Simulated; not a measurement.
C:
```yaml
crystal:
  lattice:
    - [0.00000, 1.77682, 1.77682]
    - [1.77682, 0.00000, 1.77682]
    - [1.77682, 1.77682, 0.00000]
  atoms:
    - { symbol: C, position: [0.50000, 0.50000, 0.50000] }
    - { symbol: C, position: [0.75000, 0.75000, 0.75000] }
```

Relaxed with PBEsol.

Problem. List the phonon frequencies at the special points (DFPT on a 6×6×6 q-mesh, Fourier-interpolated; the unnamed program at the PBEsol level (PAW)).

Solution. In cm⁻¹.

| q | frequencies |
|---|---|
| Γ | 0 0 0 1305 1305 1305 |
| X | 776 776 1080 1080 1203 1203 |
| U | 741 973 1013 1058 1100 1237 |
| K | 741 973 1013 1058 1100 1237 |
| L | 543 543 1060 1213 1213 1250 |
| W | 913 913 998 998 1168 1168 |

Space group Fd-3m (diamond). The cell was relaxed with PBEsol under the symmetry of its start; phonons on a q-mesh show no instability.

Potentials: the earlier of the program's two PAW sets. The files were generated under PBE; for other functionals the program regenerates the frozen cores, and for LDA and PBEsol the local potential too.
